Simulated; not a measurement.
## SnO: Sn-119 Mössbauer parameters

Cell: a diffraction structure from the COD, ions relaxed with PBE at fixed cell.

```
Sn O
1.0
     3.79860    0.00000    0.00000
     0.00000    3.79860    0.00000
     0.00000    0.00000    4.84080
Sn O
2 2
Cartesian
  1.8993 0.0000 1.1728
  0.0000 1.8993 3.6680
  0.0000 0.0000 0.0000
  1.8993 1.8993 0.0000
```

Sites (sets of like atoms) are named by element and the number of their first atom in this list.

Computed with an electronic-structure code: DFT, r2SCAN, plane waves and PAW, scalar-relativistic, 500 eV cutoff, Γ-centred 12×12×10 k-points, Fermi–Dirac smearing 0.05 eV.

Isomer shifts (against SnO₂) follow from the electron density at the nucleus, δ = α(ρ − ρ₀), with α = 0.093 mm s⁻¹ a₀³ and ρ₀ = 183072.84 a₀⁻³ from a line fitted to 8 measured compounds at this level of theory (rms miss 0.14 mm/s). ΔE_Q = ½eQV_zz(1 + η²/3)^½ with Q = -0.132 b for the 23.9 keV state.

(1) Where do the absorption lines lie?

## Answers

(1) Sn (2 atoms a cell): δ = 2.69, |ΔE_Q| = 1.58 mm/s, a doublet at 1.90 and 3.48 mm/s.

The largest force is 0.5 eV/Å, so the atoms aren't at the calculated equilibrium and relaxing them would move these values. With no gap above 0.1 eV, as in a metal, the gradients can converge slowly in k. Without spin–orbit coupling (the program notes it for Sn) the gradients can shift by some per cent, and by up to a factor of two, as the program warns. With these PAW files V_zz is typically within 2 to 3 % of all-electron values, but misses above 10 % occur on Sn. Semilocal functionals make gaps too small and can close them, so the real compound need not be a metal.

Cost: the run behind this (4 atoms in its input) took 20 s of wall time on one thread of Intel Xeon 6975P-C (Granite Rapids), with a peak memory of 0.73 GiB. Command: `dft run input.yaml --threads 1 --pin off --max-ram 3072MiB --backend cpu --events-out ev --progress --plain --runs-dir out`. The host was shared, and the program was a development build.
